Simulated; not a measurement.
Data:

MgS (rock salt)

```yaml
crystal:
  lattice:
    - [0.00000, 5.12917, 5.12917]
    - [2.56459, 2.56459, 5.12917]
    - [2.56459, 2.56459, 0.00000]
  atoms:
    - { symbol: Mg, position: [0.00000, 0.50000, 0.50000] }
    - { symbol: Mg, position: [0.50000, 0.50000, 0.50000] }
    - { symbol: S, position: [0.00000, 0.00000, 0.00000] }
    - { symbol: S, position: [0.50000, 0.00000, 0.00000] }
```

A phonon eigenvector at X = (0.5, 0.5, 0.0) is frozen into this cell: atom i moves by Q times the vector below, so Q is the largest atomic displacement, in Å. The cell is held. It is one choice among 2 degenerate patterns. (q is in reciprocal vectors of the primitive cell; the cell shown is doubled to hold the pattern.)

```tsv
atom	x	y	z
Mg1	0.000	1.000	0.000
Mg2	0.000	-1.000	0.000
S3	0.000	-0.749	0.000
S4	0.000	0.749	0.000
```

Computed with LDA (plane waves to 420 eV, PAW, scalar-relativistic). k mesh 11×11×11 (Γ-centred), Fermi-Dirac smearing 0.05 eV. The energy includes the smearing's −TS. MgS was relaxed with its symmetry unable to fall. The relaxation of MgS began in Pnma and ended in this group. The zero of ΔE is the undisplaced structure.

The scan covers Q from -0.280 to 0.280 Å in 13 points.

**Question.** Which space group does the distorted structure have?

**Answer.** Cmcm (No. 63), lowered from Fm-3m.

**Question.** What is the energy change at Q = 0.280 Å?

**Answer.** 210.7 meV/cell.

**Question.** What harmonic wavenumber does the curvature at Q = 0 give?

**Answer.** 125 cm⁻¹.

(For displaced atoms, the force is minus the slope of the energy, and its curvature is a force constant, which sets phonon frequencies.)
